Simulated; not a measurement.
EuCuSb:
```
EuCuSb
1.0
    4.46400     0.00000     0.00000
   -2.23200     3.86594     0.00000
    0.00000     0.00000     8.57428
Eu Cu Sb
2 2 2
Cartesian
  0.00000   0.00000   0.00000
  0.00000   0.00000   4.28714
  0.00000   2.57729   6.43071
  2.23200   1.28865   2.14357
  0.00000   2.57729   2.14357
  2.23200   1.28865   6.43071
```
The run started spin-polarised and ended ferromagnetic.

Relaxed with r²SCAN. Special points in fractions of this cell's reciprocal vectors: Γ (0.000, 0.000, 0.000); M (0.500, 0.000, 0.000); K (0.333, 0.333, 0.000); A (0.000, 0.000, 0.500); L (0.500, 0.000, 0.500); H (0.333, 0.333, 0.500).

Q: List the band energies nearest the Fermi level at these points for DFT-r²SCAN with PAW potentials.

A: In eV from the Fermi level; about four levels below and three above (degenerate sets whole), none deeper than 8.9 eV; points with the same levels are listed once.

```
k                            below                          above
---  -----------------------------  -----------------------------
Γ ↑        -0.30 -0.30 -0.28 -0.28            0.03 0.42 0.72 0.72
M ↑        -0.22 -0.14 -0.12 -0.12                 2.60 3.09 3.61
K ↑  -0.30 -0.30 -0.30 -0.25 -0.23            0.92 0.92 2.42 2.42
A ↑        -0.03 -0.03 -0.03 -0.03  1.38 1.38 1.95 1.95 1.95 1.95
L ↑        -0.23 -0.23 -0.22 -0.22            0.00 0.00 1.76 1.76
H ↑        -0.27 -0.27 -0.24 -0.24            0.29 0.29 3.23 3.23
Γ ↓        -3.02 -1.27 -0.73 -0.73                 0.14 0.14 1.05
M ↓        -2.41 -1.77 -1.72 -1.61                 0.33 0.46 2.66
K ↓  -3.06 -3.06 -2.91 -1.55 -1.55            1.42 1.42 2.87 2.87
A ↓        -0.38 -0.38 -0.38 -0.38  1.43 1.43 2.54 2.54 2.54 2.54
L ↓        -2.11 -2.11 -1.47 -1.47            0.53 0.53 1.93 1.93
H ↓        -3.06 -3.06 -1.38 -1.38            0.81 0.81 3.97 3.97
```

Space group P6_3/mmc. The workflow started from a Materials Project entry (that database holds measured and hypothetical structures alike); the Crystallography Open Database copy checked does not list it. With Cu and Sb taken as one species the cell has the higher symmetry P6/mmm, so it may be an ordered model of a mixed-site phase. Whether it is the stable phase at ambient conditions was not checked. The cell was relaxed with r²SCAN under the symmetry of its start; its stability against distortions is not shown here. Magnetic state: ferromagnetic, chosen from 2 collinear starts compared on coarse meshes (ties went to the first, and starts can fall back to one state), not a proven ground state. The 4f shell is in the valence, and the state reached may lie above the lowest one. Other orbital occupations within this spin state were not tried. No Hubbard U is applied. Scalar-relativistic: spin–orbit coupling is off unless named, which matters more the heavier the elements.

Potentials: the later of the program's two PAW sets.
